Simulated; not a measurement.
With the unnamed program at the r²SCAN level (PAW), CoPtRh in the trigonal phase (P3m1; Co on 1a, Pt on 1b, Rh on 1c) relaxes to a = 2.688 Å, c = 6.542 Å. Co has 12 nearest neighbours from 2.54 Å (cuboctahedral); Pt has 12 nearest neighbours from 2.64 Å (cuboctahedral). Its formation energy from the elements is -3.3 kJ/mol-atom, with no fitted shifts.

Electronic character: metallic (no gap). The magnetic state found is ferromagnetic. The net moment is 1.11 μB per atom.

Bader charges are Co +0.44, Pt -0.32, Rh -0.12 e.

The start of the workflow was typed in or built on a structure type; neither database checked (COD, Materials Project) lists it. Whether it is the stable phase at ambient conditions was not checked. The r²SCAN relaxation kept the symmetry of its start; its stability against distortions is not shown here. Magnetic state: ferromagnetic, chosen from 3 collinear starts compared on coarse meshes (ties went to the first, and starts can fall back to one state), not a proven ground state. Other orbital occupations within this spin state were not tried. For itinerant 3d metals, meta-GGAs of the SCAN family and hybrids are commonly reported to give too large moments. Axis ratios of metals converge slowly with the k-mesh, so a and c are less sure than the volume. The references are the lowest solids computed at this level, not always the standard phases. Scalar-relativistic: spin–orbit coupling is off unless named, which matters more the heavier the elements.

Potentials: the later of the program's two PAW sets.
